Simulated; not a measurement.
Pb: stiffness from a series of strains

```xyz
2
Lattice="3.4800 0.0000 0.0000 -1.7400 3.0138 0.0000 0.0000 0.0000 5.5900" Properties=species:S:1:pos:R:3 pbc="T T T"
Pb    0.0000    2.0092    1.3975
Pb    1.7400    1.0046    4.1925
```

Atom numbers follow the list: Pb1, Pb2.

The conventional cell has a = 3.480 Å, b = 3.480 Å, c = 5.590 Å, α = 90.00°, β = 90.00°, γ = 120.00°. Pb (atom 1) is surrounded by 12 Pb at 3.44 to 3.48 Å.

The cell is COD entry 1537623, as deposited and not checked against the literature; nothing was relaxed.

Spin–orbit coupling is left out, though it moves levels of the heavy atoms by tenths of an eV or more.

These are results of DFT, PBEsol, all-electron LAPW, scalar-relativistic, not measurements.

Sampling and basis: a Γ-centred 14×14×8 k mesh, Fermi–Dirac smearing of 0.08 eV, basis error target 0.5 meV/atom, no spin polarisation.

The strain is applied along the Cartesian axes of the cell as listed (γ is the engineering shear, twice εxy = εyz = εzx). Fractional coordinates are held (clamped ions).

σ is the change of stress from the unstrained cell, whose pressure is 1.00 GPa (positive in compression); in σ tension is positive, so slopes are stress–strain coefficients at that pressure. In a metal the k mesh adds noise.

Only quantities that a quadratic follows smoothly over the whole series are listed; rougher ones are left out.

```
      γ  σxy (GPa)  σyz (GPa)
-0.0200      -0.19      -0.25
 0.0000       0.00       0.00
 0.0100       0.09       0.12
 0.0200       0.19       0.23
```

Q: Fit the series and read off the stiffness at zero strain.

A: Least-squares fits y = p0 + p1 x + p2 x² to the rows give σxy (GPa): p1 = 9.46, p2 = 4.5; σyz (GPa): p1 = 12, p2 = -27.

Q: One run, at γ = -0.0100, is withheld. Predict its row.

A: The fits give -0.10, -0.12; the run gave -0.10, -0.13.

Timing: 5 timed runs behind this (inputs of 2 atoms) needed 72 s to 4 min of wall time each (median 3.8 min), on one thread of Arm Neoverse V1 or Intel Xeon Platinum 8488C (Sapphire Rapids). Launch command: `dft run input.yaml --threads 1 --pin off --max-ram 3072MiB --backend cpu --events-out ev --progress --plain --runs-dir out`. The hosts were shared, so the times are rough. The program was a development build.
